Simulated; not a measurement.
## RbH: two-dimensional strain map

Level of theory: DFT LDA, scalar-relativistic, plane waves, PAW. Settings: plane waves to 420 eV, k-mesh 8×8×8 (Γ-centred), Gaussian smearing 0.05 eV. No spin polarisation. Energies are free energies at this smearing, counted from the undisturbed cell; pressure is positive in compression.

The starting cell (as given, not relaxed at this level; it stands at -1.5 GPa):

```
Rb H
1.0
     0.00000    3.01850    3.01850
     3.01850    0.00000    3.01850
     3.01850    3.01850    0.00000
Rb H
1 1
Direct
  0.00000 0.00000 0.00000
  0.50000 0.50000 0.50000
```

The cell is strained by p along both x and y and by q along z, fractional coordinates fixed. Points are written (p, q).

Energy above the undisturbed cell in meV/atom (a dash: not computed):

| p \ q | -0.050 | -0.025 | 0.000 | 0.025 | 0.050 |
| --- | --- | --- | --- | --- | --- |
| -0.050 | -15.9 | -15.7 | -12.4 | -7.0 | ? |
| -0.025 | ? | -13.8 | -9.7 | ? | 4.4 |
| 0.000 | -7.2 | -5.1 | 0.0 | 7.3 | 16.0 |
| 0.025 | 5.7 | 8.9 | 15.0 | 23.2 | 32.9 |
| 0.050 | ? | 26.8 | 33.9 | 43.1 | 53.8 |

(1) Fill in the withheld energies.

## Answers

(1) (-0.050, 0.050): -0.1; (-0.025, -0.050): -15.0; (-0.025, 0.025): -3.4; (0.050, -0.050): 22.6.

Cost: 25 of the runs behind this (LDA single point; inputs of 2 atoms) took 0.82 to 2.1 s of wall time each (median 1.6 s), on one thread (processor not recorded). Launch command: `dft run input.yaml --threads 1 --pin off --max-ram 1228MiB --backend cpu --events-out ev --progress --plain --runs-dir out`. The program was a development build.
